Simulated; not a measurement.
**rutile-structured PaTe2**

Computed with an electronic-structure code (plane waves, PAW, 420 eV cutoff): PBE, scalar-relativistic, collinear spin, 4×4×8 k-mesh, Gaussian smearing of 0.05 eV. The datasets are the program's generated set soft_2.

```
Pa Te
1.0
     7.41017    0.00000    0.00000
     0.00000    7.41017    0.00000
     0.00000    0.00000    4.29808
Pa Te
2 4
Direct
  0.00000 0.00000 0.00000
  0.50000 0.50000 0.50000
  0.29389 0.29389 0.00000
  0.79389 0.20611 0.50000
  0.20611 0.79389 0.50000
  0.70611 0.70611 0.00000
```

This is a trial structure made by placing the elements on a prototype's sites, so it needn't be the stable form.

Magnetic state: ferromagnetic, site spin moments Pa 0.85 μB.

The geometry was relaxed with PBE and stays fixed; the gap of the first row includes a band path, the others are on their meshes. A negative pressure means that the level wants a smaller cell.

| level | k-mesh | gap (eV) | P (GPa) | largest spin moment (μB) | f electrons (Löwdin) |
| --- | --- | --- | --- | --- | --- |
| PBE | 4×4×8 | metal | 0.0 | 0.85 | 1.80 |

(1) And under LDA (4×4×8): gap, the largest spin moment, pressure?

(2) What do the gap, the largest spin moment and the pressure become under PBEsol (4×4×8)?

Answers:

(1) Gap zero (metallic), pressure -3.3 GPa, largest spin moment 0.84 μB.

(2) Gap zero (metallic), pressure -2.2 GPa, largest spin moment 0.84 μB.

**Reading the ladder.**

To first order a pressure P at this geometry moves the equilibrium volume by ΔV/V ≈ P/B0, with B0 = 40 GPa from PBE's equation of state: PBEsol −2.22/40.4 = −5.5 %, about 37.2 Å³/atom; LDA −3.30/40.4 = −8.2 %, about 36.1 Å³/atom (from 39.34). These are estimates, not relaxations, and those over 6 % overshoot where the cell shrinks, since it stiffens.

The pressures rise from LDA over PBEsol to PBE. The gradient terms favour an uneven density and so weaken the binding; PBEsol's are smaller than PBE's, and LDA has none.

No row holds spin–orbit coupling, which matters for elements this heavy.

Semilocal functionals without a Hubbard U often give a metal, as here, for f-electron compounds that are insulators. The run wasn't fully tested for a lower electronic state.

Pressures are a third of the stress tensor's trace.

Time and hardware: 10 of the runs behind this (inputs of 6 atoms) needed 27 to 93 s of wall time each (median 73 s), on 4 threads (processor not recorded). Among them: PBEsol single point, 27 s; LDA single point, 29 s; PBE fixed-volume relaxation (7 runs), 66 to 88 s each. Launch command: `dft run input.yaml --threads 4 --pin off --max-ram 6144MiB --backend cpu --events-out ev --progress --plain --runs-dir out`. This isn't a like-for-like benchmark. The program was a development build.
